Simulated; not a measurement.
Starting cell, WSi₂ (MoSi2 type, space group I4/mmm):

```yaml
crystal:
  lattice:
    - [-1.61458, 1.61458, 3.93362]
    - [1.61458, -1.61458, 3.93362]
    - [1.61458, 1.61458, -3.93362]
  atoms:
    - { symbol: W, position: [0.00000, 0.00000, 0.00000] }
    - { symbol: Si, position: [0.33458, 0.33458, 0.00000] }
    - { symbol: Si, position: [0.66542, 0.66542, 0.00000] }
```

In this cell atom 1 (W, nearest neighbour Si at 2.628 Å; its periodic images, 3.23 Å or more away, move with it) is moved by s along Cartesian [110], unit vector (0.707, 0.707, 0.000); all other atoms and the cell stay fixed.

Calculation: PBE (plane waves to 420 eV, PAW, scalar-relativistic). k mesh 16×16×16 (Γ-centred), Fermi-Dirac smearing 0.05 eV. E stands for the smeared free energy. Left out: 2 of 11 points, with atoms too close for the PAW data. With partly filled bands, energies and forces of such displacements shift with the k mesh and the smearing. Spin-orbit coupling is left out, though W is heavy. WSi2 is run without spin polarisation. WSi2 was relaxed with its symmetry unable to fall. ΔE is measured from the undisplaced structure. The last digit holds for this mesh only.

```
s (Å)   ΔE (meV/cell)
------  -------------
-0.632       withheld
-0.474         1479.9
-0.316          574.2
-0.158          130.4
0.000             0.0
0.158           130.4
0.316           574.2
0.474          1479.9
0.632        withheld
```

Problem. Fit an even polynomial form (powers 2, 4, 6) to the given rows and predict ΔE at s = 0.632.

Solution. Least squares on the 7 given rows: ΔE = (5044)·s² + (7241)·s⁴ + (-1660)·s⁶, in meV/cell with s in Å; root-mean-square residual 0.03 meV/cell. At 0.632 the fit gives 3064.1 meV/cell; the calculation gives 3069.0 meV/cell, so the extrapolation is off by -4.9 (-0.2 %). The quadratic term alone would give 2014.7 meV/cell.

(For displaced atoms, the force is minus the slope of the energy, and its curvature is a force constant, which sets phonon frequencies.)
